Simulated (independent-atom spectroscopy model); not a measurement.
Simulated microprobe data: single-scattering Monte Carlo (8000 tracks, Dirac elastic cross sections, Joy-Luo stopping), k-ratios against notional pure-element standards, absorption on the way out, no fluorescence or Coster-Kronig feeding. H to Be give no line.

Question: At 15 keV and take-off angle 52.5° a compound of density 11.672 g/cm³ gives the k-ratios Ho Lα 0.334, Tl Mα 0.590. It holds only these elements. What is its simplest formula?

Answer: The composition follows by iterating the matrix correction: Ho₃Tl₅, with mass fractions Ho 32.6 %, Tl 67.4 %. The matrix corrections, mass fraction over k-ratio, are Ho 0.98, Tl 1.14; the escaping fractions of the generated X-rays are Ho 0.95, Tl 0.72.

Run: 3.0 s of CPU time on 1 thread of Intel(R) Xeon(R) Processor @ 2.60GHz (shared host), peak memory 0.87 GiB. The time includes the standards where they had not yet been cached.
